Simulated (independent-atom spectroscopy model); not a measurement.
## X-ray reflectivity of In₂O₃ / Ru / WS₂ / LiNbO₃ / SrTiO₃

Model calculation of the specular X-ray reflectivity by Parratt recursion with Névot-Croce roughness and Henke factors; no beam divergence or background; θ is the grazing angle of incidence, not 2θ. Photon energy 17479.3 eV; layers from the top.

| layer | density (g/cm³) | thickness (nm) | roughness of its top (nm) |
| --- | --- | --- | --- |
| In₂O₃ | 6.59 | 8.17 | 0.6 |
| Ru | 11.26 | 10.6 | 0.58 |
| WS₂ | 7.43 | 1.82 | 0.42 |
| LiNbO₃ | 4.45 | 2.33 | 0.15 |
| SrTiO₃ | 5.12 | substrate | 0.78 |

```
θ (°)  log₁₀ R
 0.07    -0.01
 0.09    -0.01
 0.11    -0.02
 0.13    -0.02
 0.15    -0.03
 0.17    -0.06
 0.19    -0.17
 0.21    -0.57
 0.23    -0.78
 0.25    -1.04
 0.27    -1.92
 0.29    -1.94
 0.31    -1.54
 0.33    -1.63
 0.35    -2.12
 0.37    -3.41
 0.39    -3.17
 0.41    -2.96
 0.43    -3.62
 0.45    -3.84
 0.47    -2.98
 0.49    -2.80
 0.51    -2.89
 0.53    -3.16
 0.55    -3.46
 0.57    -3.63
 0.59    -3.84
 0.61    -4.31
 0.63    -4.95
 0.65    -4.88
 0.67    -4.93
 0.69    -4.75
 0.71    -4.22
 0.73    -3.95
 0.75    -3.92
 0.77    -4.13
 0.79    -4.73
 0.81    -5.67
 0.83    -4.73
 0.85    -4.52
 0.87    -4.66
 0.89    -4.97
 0.91    -4.81
 0.93    -4.54
 0.95    -4.52
 0.97    -4.77
 0.99    -5.44
 1.01    -5.37
 1.03    -4.84
 1.05    -4.69
```

The reflectivity stays below one half from 0.21° on. Away from its ends the grid shows 8 minima deeper than 0.02 in log₁₀ R, and log₁₀ R is -4.7 at 1.05°.
